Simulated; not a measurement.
Several inputs for SnSe₂

Cell: a COD entry.

```cif
data_structure
_symmetry_space_group_name_H-M 'P 1'
_symmetry_Int_Tables_number 1
_cell_length_a 3.8110
_cell_length_b 3.8110
_cell_length_c 6.1360
_cell_angle_alpha 90.000
_cell_angle_beta 90.000
_cell_angle_gamma 120.000
_cell_volume 77.18
loop_
_atom_site_label
_atom_site_type_symbol
_atom_site_fract_x
_atom_site_fract_y
_atom_site_fract_z
_atom_site_occupancy
Sn1 Sn 0.00000 0.00000 0.00000 1
Se2 Se 0.33333 0.66667 0.24900 1
Se3 Se 0.66667 0.33333 0.75100 1
```

Atoms are numbered from 1 in the order listed; like atoms form one site, named after its first atom.

Reference run. Level of theory: DFT, PBE, plane waves and PAW, scalar-relativistic, 420 eV cutoff, Γ-centred 13×13×7 k-points, Fermi–Dirac smearing 0.02 eV.

It gives V_zz (10²¹ V/m²) Se -10.00 (η 0.00), Sn 0.29 (η 0.00). Each of these runs changes the input as listed (caps on SCF iterations aside):

A. basis.ecutrho_ratio: not typed → 4; hamiltonian.xc: pbe → revpbe
B. basis.ecutwfc: not typed → 350 eV

(1) How does each run end, and how far do the gradients move?

Results:

(1) 

```csv
run,Se V_zz (η),Sn V_zz (η),"largest change of a gradient tensor, all atoms",note
A,-10.09 (0.00),0.25 (0.00),0.09,converged; another functional
B,-9.99 (0.00),0.30 (0.00),0.01,converged; cutoff below the recommended one
```

Run A moves them most, on Se (V_zz from -10.00 to -10.09).

Run A changes basis.ecutrho_ratio, hamiltonian.xc together, so the table can't tell their shares apart.

On the reference run: The calculated pressure of 6 GPa (PBE) comes partly from the unrelaxed atoms: it is 2.6 GPa once they are relaxed in the same cell. The largest force is 0.8 eV/Å, so the atoms aren't at the calculated equilibrium and relaxing them would move these values. Without spin–orbit coupling (the program notes it for Sn) the gradients can shift by some per cent, and by up to a factor of two, as the program warns.

Cost: 4 timed runs behind this (inputs of 3 atoms) took 13 to 67 s of wall time each, on one thread of Arm Neoverse V2. Launch command: `dft run input.yaml --threads 1 --pin off --max-ram 3072MiB --backend cpu --events-out ev --progress --plain --runs-dir out`. The hosts were shared, and the program was a development build.
